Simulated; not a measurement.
A starting guess for YSiO:

```
CELL_PARAMETERS angstrom
      3.49110     0.00000     0.00000
      0.00000     3.49110     0.00000
      0.00000     0.00000     7.97330
ATOMIC_POSITIONS crystal
  Y  0.00000 0.50000 0.73083
  Y  0.50000 0.00000 0.26917
  Si 0.00000 0.00000 0.00000
  Si 0.50000 0.50000 0.00000
  O  0.50000 0.00000 0.62254
  O  0.00000 0.50000 0.37746
```

Q: What pressure and largest force component does PBEsol (plane waves, PAW) find here?

A: -2.5 GPa and 7.56 eV/Å.

Q: Cell and atoms are relaxed under the start's symmetry. What changes?

A: The volume shrinks by 8.0 % and the energy changes by -651 meV/atom; space group P4/nmm. Structure at the end of this first relaxation, on a coarse k-mesh:
```
CELL_PARAMETERS angstrom
      3.34858     0.00000     0.00000
      0.00000     3.34858     0.00000
      0.00000     0.00000     7.97072
ATOMIC_POSITIONS crystal
  Y  0.00000 0.50000 0.67167
  Y  0.50000 0.00000 0.32833
  Si 0.00000 0.00000 0.00000
  Si 0.50000 0.50000 0.00000
  O  0.50000 0.00000 0.61328
  O  0.00000 0.50000 0.38672
```

The start of the workflow was typed in or built on a structure type; neither database checked (COD, Materials Project) lists it. Whether it is the stable phase at ambient conditions was not checked. Symmetry was held in the PBEsol relaxation; whether a distortion lowers the energy is not shown. No spin polarisation was allowed.

Potentials: the earlier of the program's two PAW sets. The files were generated under PBE; for other functionals the program regenerates the frozen cores, and for LDA and PBEsol the local potential too.
